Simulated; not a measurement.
A run. Input:

Input:
```yaml
crystal:
  lattice:
    - [-1.730887345, 1.7314136561, 2.4477646346]
    - [1.730887345, -1.7314136561, 2.4477646346]
    - [1.730887345, 1.7314136561, -2.4477646346]
  atoms:
    - { symbol: Y, position: [0.5, 0.0, 0.5] }
    - { symbol: N, position: [0.0, 0.5, 0.5] }
kpoints:
  mp_grid: { grid: [11, 11, 11] }
hamiltonian:
  xc: r2scan
  pseudopotentials: { paw: { folder: ./paw }, kind: paw }
scf:
  occupations: { method: gaussian, width: 0.01 }
relax:
  f_tol: 0.002
  max_steps: 60
  cell: { stress_tol: 0.015 }
output: { eigenvalues: true }
```

Output (shortened):

```
Pseudopotential: Y, paw, valence charge 11
Pseudopotential: N, paw, valence charge 5
Functional definition: r2SCAN
Crystal: 2 atoms, lattice volume = 29.343 Å³
Basis set: ecut = 500 eV, 725 PW (Γ), exchange–correlation on 108×108×108 points (64 copies of the dense FFT grid, shifted against one another)
Bands: 12, of which v1, the nominal top of the filled ones, is band 8 counted from 1 (7 counted from 0)
Symmetry: 8 space group operations
Space group: Immm (ITA 71), of the structure as read, at distance tolerance 3.1e-5 Å
k-points: 216 of 1331
SCF iter   1: F=—  HF=-4248.362090 eV  |F-HF|=—  |Δ(HF+E_count)|=         —  Δρ=5.27e-2  dr2=1.12e0  dr2_τ=1.77e-1  ethr=3.10e-3  ⟨swp⟩=5.9  Hψ=13741  notcnv=0
preconditioner: auto → none
SCF iter   2: F=—  HF=-4248.552131 eV  |F-HF|=—  |Δ(HF+E_count)|=   1.90e-1  Δρ=5.05e-2  dr2=5.62e-1  dr2_τ=1.11e-1  ethr=3.10e-3  ⟨swp⟩=2.0  Hψ=6051  notcnv=0
SCF iter   3: F=—  HF=-4248.481780 eV  |F-HF|=—  |Δ(HF+E_count)|=   7.04e-2  Δρ=1.75e-2  dr2=8.39e-2  dr2_τ=6.08e-3  ethr=3.10e-3  ⟨swp⟩=2.0  Hψ=4171  notcnv=0
SCF iter   4: F=—  HF=-4248.496411 eV  |F-HF|=—  |Δ(HF+E_count)|=   1.46e-2  Δρ=3.27e-3  dr2=1.70e-3  dr2_τ=4.71e-4  ethr=5.24e-4  ⟨swp⟩=2.0  Hψ=4069  notcnv=0
SCF iter   5: F=—  HF=-4248.497051 eV  |F-HF|=—  |Δ(HF+E_count)|=   6.39e-4  Δρ=7.43e-4  dr2=1.25e-4  dr2_τ=1.06e-5  ethr=1.06e-5  ⟨swp⟩=2.7  Hψ=4631  notcnv=0  defer=1
SCF iter   6: F=—  HF=-4248.497069 eV  |F-HF|=—  |Δ(HF+E_count)|=   1.80e-5  Δρ=2.05e-4  dr2=1.93e-5  dr2_τ=9.97e-7  ethr=7.82e-7  ⟨swp⟩=2.1  Hψ=3916  notcnv=0
SCF iter   7: F=—  HF=-4248.497067 eV  |F-HF|=—  |Δ(HF+E_count)|=   1.71e-6  Δρ=6.05e-5  dr2=1.69e-6  dr2_τ=1.18e-8  ethr=1.21e-7  ⟨swp⟩=2.0  Hψ=2940  notcnv=0
SCF iter   8: F=-4248.497067 eV  HF=-4248.497067 eV  |F-HF|=3.67e-8  |Δ(HF+E_count)|=   2.84e-7  Δρ=1.06e-5  dr2=5.11e-8  dr2_τ=5.84e-10  ethr=6.25e-10  ⟨swp⟩=3.5  Hψ=9756  notcnv=0
the search or the solves at the SCF's close seem to have found levels that the self-consistency loop had missed (the run counts 5) …
SCF 1 converged in 8 iterations: F = -4248.497067 eV  dr2 = 5.11e-8
relax step   1: F+E_penalty+E_count = -4248.49706653 eV  Δ(F+E_penalty+E_count) = +0.000e0 eV  max|allowed force component| = 0.0 eV/Å  Δτ_max = 0.0000 Å  P = -0.041 GPa  Ω = 29.343 Å³  (8 SCF iters, dr2 threshold 1.00e-7 eV, accepted)
Crystal: 2 atoms, lattice volume = 29.327 Å³
iter 1 solved again at ethr=1.29e-8 eV; its pass at ethr=3.10e-3 eV (dr2=2.06e-6 eV) is discarded
SCF iter   1: F=—  HF=-4248.497057 eV  |F-HF|=—  |Δ(HF+E_count)|=         —  Δρ=8.27e-5  dr2=1.89e-6  dr2_τ=9.56e-6  ethr=1.29e-8  ⟨swp⟩=2.6  Hψ=19128  notcnv=0
preconditioner: auto → none
SCF iter   2: F=—  HF=-4248.497067 eV  |F-HF|=—  |Δ(HF+E_count)|=   9.93e-6  Δρ=5.04e-5  dr2=6.60e-7  dr2_τ=1.39e-7  ethr=1.18e-8  ⟨swp⟩=2.0  Hψ=4320  notcnv=0
SCF iter   3: F=—  HF=-4248.497067 eV  |F-HF|=—  |Δ(HF+E_count)|=   7.20e-8  Δρ=2.37e-5  dr2=1.43e-7  dr2_τ=1.61e-8  ethr=4.12e-9  ⟨swp⟩=2.0  Hψ=3298  notcnv=0
SCF iter   4: F=-4248.497067 eV  HF=-4248.497067 eV  |F-HF|=8.21e-9  |Δ(HF+E_count)|=   1.56e-8  Δρ=7.14e-6  dr2=7.88e-9  dr2_τ=7.18e-10  ethr=1.45e-10  ⟨swp⟩=3.0  Hψ=9554  notcnv=0
SCF 2 converged in 4 iterations: F = -4248.497067 eV  dr2 = 7.88e-9
relax step   2: F+E_penalty+E_count = -4248.49706655 eV  Δ(F+E_penalty+E_count) = -1.024e-8 eV  max|allowed force component| = 0.0 eV/Å  Δτ_max = 0.0000 Å  P = +0.049 GPa  Ω = 29.327 Å³  energy of the carried Pulay correction = +7.151e-6 eV  (4 SCF iters, dr2 …
Crystal: 2 atoms, lattice volume = 29.336 Å³
iter 1 solved again at ethr=3.03e-9 eV; its pass at ethr=3.10e-3 eV (dr2=4.85e-7 eV) is discarded
SCF iter   1: F=—  HF=-4248.497068 eV  |F-HF|=—  |Δ(HF+E_count)|=         —  Δρ=4.09e-5  dr2=4.06e-7  dr2_τ=4.12e-6  ethr=3.03e-9  ⟨swp⟩=3.5  Hψ=19900  notcnv=0
preconditioner: auto → none
SCF iter   2: F=—  HF=-4248.497072 eV  |F-HF|=—  |Δ(HF+E_count)|=   4.09e-6  Δρ=2.21e-5  dr2=1.24e-7  dr2_τ=2.65e-8  ethr=2.54e-9  ⟨swp⟩=2.0  Hψ=4320  notcnv=0
SCF iter   3: F=—  HF=-4248.497072 eV  |F-HF|=—  |Δ(HF+E_count)|=   4.50e-9  Δρ=1.21e-5  dr2=3.81e-8  dr2_τ=4.78e-9  ethr=7.77e-10  ⟨swp⟩=2.0  Hψ=3315  notcnv=0
SCF iter   4: F=—  HF=-4248.497072 eV  |F-HF|=—  |Δ(HF+E_count)|=   1.76e-9  Δρ=4.47e-6  dr2=3.50e-9  dr2_τ=2.09e-10  ethr=2.38e-10  ⟨swp⟩=2.2  Hψ=3137  notcnv=0
SCF iter   5: F=—  HF=-4248.497072 eV  |F-HF|=—  |Δ(HF+E_count)|=   2.76e-9  Δρ=1.67e-6  dr2=3.56e-10  dr2_τ=3.79e-11  ethr=2.19e-11  ⟨swp⟩=2.4  Hψ=3616  notcnv=0
SCF iter   6: F=—  HF=-4248.497072 eV  |F-HF|=—  |Δ(HF+E_count)|=  6.10e-10  Δρ=2.57e-7  dr2=9.63e-12  dr2_τ=1.38e-12  ethr=2.22e-12  ⟨swp⟩=2.0  Hψ=4128  notcnv=0
SCF iter   7: F=-4248.497072 eV  HF=-4248.497072 eV  |F-HF|=0.00e0  |Δ(HF+E_count)|=  9.09e-12  Δρ=2.59e-8  dr2=1.31e-13  dr2_τ=1.64e-14  ethr=1.00e-12  ⟨swp⟩=5.0  Hψ=9449  notcnv=0
SCF 3 converged in 7 iterations: F = -4248.497072 eV  dr2 = 1.31e-13
relax step   3: F+E_penalty+E_count = -4248.49707221 eV  Δ(F+E_penalty+E_count) = -5.673e-6 eV  max|allowed force component| = 0.0 eV/Å  Δτ_max = 0.0000 Å  P = -0.001 GPa  Ω = 29.336 Å³  energy of the carried Pulay correction = +3.201e-6 eV  (7 SCF iters, accepted)
Crystal: 2 atoms, lattice volume = 29.336 Å³
iter 1 solved again at ethr=1.37e-7 eV; its pass at ethr=3.10e-3 eV (dr2=2.19e-5 eV) is discarded
SCF iter   1: F=—  HF=-4248.497069 eV  |F-HF|=—  |Δ(HF+E_count)|=         —  Δρ=1.09e-6  dr2=1.66e-10  dr2_τ=1.64e-10  ethr=1.37e-7  ⟨swp⟩=3.4  Hψ=22056  notcnv=0
preconditioner: auto → none
SCF iter   2: F=—  HF=-4248.497069 eV  |F-HF|=—  |Δ(HF+E_count)|=   3.19e-8  Δρ=1.17e-6  dr2=4.23e-10  dr2_τ=6.00e-11  ethr=1.04e-12  ⟨swp⟩=2.9  Hψ=5410  notcnv=0
SCF iter   3: F=—  HF=-4248.497069 eV  |F-HF|=—  |Δ(HF+E_count)|=  8.09e-11  Δρ=4.64e-7  dr2=3.50e-11  dr2_τ=9.37e-12  ethr=1.04e-12  ⟨swp⟩=2.0  Hψ=3311  notcnv=0
SCF iter   4: F=-4248.497069 eV  HF=-4248.497069 eV  |F-HF|=3.64e-12  |Δ(HF+E_count)|=  8.19e-12  Δρ=9.30e-8  dr2=6.82e-13  dr2_τ=6.29e-13  ethr=1.00e-12  ⟨swp⟩=4.1  Hψ=10478  notcnv=0
SCF 4 converged in 4 iterations: F = -4248.497069 eV  dr2 = 6.82e-13
relax step   4: F+E_penalty+E_count = -4248.49706903 eV  Δ(F+E_penalty+E_count) = +3.180e-6 eV  max|allowed force component| = 0.0 eV/Å  Δτ_max = 0.0000 Å  P = -0.001 GPa  Ω = 29.336 Å³  stress off target by 1.11e-2 GPa  SCF on the basis re-selected at this …
basis re-selected at this cell: Δ(F+E_penalty+E_count) = +3.180e-6 eV, ΔP =  0.000 GPa vs the last step
the relaxation is at rest under the 8 symmetry operations that the run kept from its start: a minimum is not shown …
SCF converged after 4 iterations
Stability not checked: this state was not tested for a lower state beside it, because too few of the mixer's solves of this state at the end of the SCF gave a …
Free energy (F): -4248.497069 eV
Harris-Foulkes:  -4248.497069 eV  (|F-HF|=3.64e-12)
Internal energy: -4248.497069 eV  (E = F + TS)
E sigma→0 (E₀):  -4248.497069 eV
Fermi energy:    12.141255 eV
--- Per-component energies (eV) ---
  E_band       = -61.086708
  E_kinetic    = 446.542879
  E_local      = -581.448852  (includes V_loc(G=0)·N_el)
  E_nonlocal   = 59.751304
  E_hartree    = 183.285018
  E_xc         = -235.284476
  E_vxc        = -316.631692  (∫ρ·V_xc dr)
  E_paw        = -2960.450673  (= ΣΔE_a)
  E_vpaw       = -53.209385  (= ΣTr[D̂ρ^β])
  E_aug_tail   = 0.000001  (compensation charges beyond the density's cutoff)
  E_vtau       = 17.338997  (kinetic-family band-sum trace: ∫τ·v_τ [+ j·A + Jᵃ·Aᵃ] dr)
  E_ewald      = -1160.708755
  E_core_change = -0.183517  (= ΣΔE_core)
  E_smearing   =  0.000000  (= −TS)
  E_closure    = 0.000000  (closes the sum)
  Σ components = -4248.497069   (vs F -4248.497069, Δ=0.00e0)
  [band-id]    e_kinetic+e_local+e_nonlocal+2·e_hartree+e_vxc+e_vpaw+e_augmentation_tail+e_vtau = -61.086710   (vs E_band -61.086708, Δ=-1.91e-6)
--- Forces (eV/Å), atoms counted from 1 ---
  atom   1  Y      0.00000000     0.00000000     0.00000000
  atom   2  N      0.00000000     0.00000000     0.00000000
  max |Σ_I F_I| component: 0.0 eV/Å
--- Stress (GPa, compression-positive) ---
       -0.008789       0.000000       0.000000
        0.000000      -0.004414       0.000000
        0.000000       0.000000       0.011072
  P = ⅓ Tr σ = -0.0007 GPa (-0.007 kbar)
--- Band table (eV; the first three rows and the last of 216) ---
  k-point 0: bands = ["-30.3771", "-9.3658", "-9.3658", "-9.3657", "-1.8259", "11.8312", "11.8313", "11.8315", "15.3830", "15.3832", "15.3837", "16.6512"]
  k-point 1: bands = ["-30.3646", "-9.4686", "-9.3916", "-9.3916", "-1.6444", "10.9108", "11.6705", "11.6708", "15.0119", "15.8987", "15.8993", "16.9844"]
  k-point 2: bands = ["-30.3310", "-9.7054", "-9.4606", "-9.4606", "-1.2812", "9.6378", "11.4233", "11.4236", "14.2053", "17.1236", "17.1241", "17.4789"]
  k-point 215: bands = ["-30.2194", "-10.1774", "-9.7357", "-9.6743", "-1.3779", "10.2910", "10.9673", "11.2599", "12.9084", "19.4464", "19.6980", "19.8585"]
--- Relaxed structure (3 steps of the walk, 2 accepted, 1 SCFs on fresh bases) ---
  F+E_penalty+E_count = -4248.49706903 eV   max|allowed force component| = 0.0 eV/Å   (the final SCF, on the basis selected at the relaxed cell)
  cell:  # Å, volume = 29.3357 Å³
    - [-1.730963108547724, 1.730934294605521, 2.4477571325310215]
    - [1.730963108547724, -1.730934294605521, 2.4477571325310215]
    - [1.730963108547724, 1.730934294605521, -2.4477571325310215]
  atoms:
    - { symbol: Y, position: [0.49999999999999994, 0.0, 0.49999999999999994] }
    - { symbol: N, position: [0.0, 0.5, 0.5] }
```

Cost: around 80 core-seconds (rough) on shared cores.

The crystal is rock salt (space group Fm-3m) but for a tiny distortion of the starting cell, which is why the run, at its tight tolerance, finds Immm. The cell was relaxed with r²SCAN under those 8 operations. No spin polarisation was allowed. Scalar-relativistic: spin–orbit coupling is off unless named, which matters more the heavier the elements.

Potentials: the earlier of the program's two PAW sets. The files were generated under PBE; for other functionals the program regenerates the frozen cores, and for LDA and PBEsol the local potential too.

The program is a plane-wave DFT code.
